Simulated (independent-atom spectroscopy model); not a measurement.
# X-ray reflectivity of LiF / TiO₂ / MgO

Simulated: specular X-ray reflectivity by Parratt recursion with Névot-Croce roughness and Henke factors; no beam divergence or background; θ is the grazing angle of incidence, not 2θ. Photon energy 8047.8 eV; layers from the top.

```
layer  density (g/cm³)  thickness (nm)  roughness of its top (nm)
  LiF             2.53            2.18                       0.69
 TiO₂             3.91            16.1                       0.29
  MgO             3.58       substrate                       0.86
```

```csv
θ (°),log₁₀ R
0.1,-0.01
0.15,-0.02
0.2,-0.03
0.25,-0.07
0.3,-0.63
0.35,-1.24
0.4,-1.73
0.45,-1.98
0.5,-2.22
0.55,-2.55
0.6,-2.88
0.65,-3.08
0.7,-3.25
0.75,-3.52
0.8,-3.90
0.85,-4.25
0.9,-4.46
0.95,-4.73
1,-5.30
1.05,-6.98
1.1,-6.12
1.15,-5.80
1.2,-5.62
1.25,-5.32
1.3,-5.12
1.35,-5.05
1.4,-5.07
1.45,-5.08
1.5,-5.06
1.55,-5.04
1.6,-5.06
1.65,-5.11
1.7,-5.16
1.75,-5.20
1.8,-5.23
1.85,-5.29
1.9,-5.36
1.95,-5.43
2,-5.50
2.05,-5.56
2.1,-5.63
2.15,-5.71
2.2,-5.79
2.25,-5.87
2.3,-5.95
2.35,-6.03
2.4,-6.11
2.45,-6.19
2.5,-6.27
2.55,-6.34
2.6,-6.41
2.65,-6.47
2.7,-6.54
2.75,-6.60
2.8,-6.66
2.85,-6.71
2.9,-6.76
2.95,-6.81
3,-6.86
3.05,-6.91
```

The reflectivity stays below one half from 0.3° on. Away from its ends the grid shows 2 minima deeper than 0.02 in log₁₀ R, and log₁₀ R is -6.9 at 3.05°.
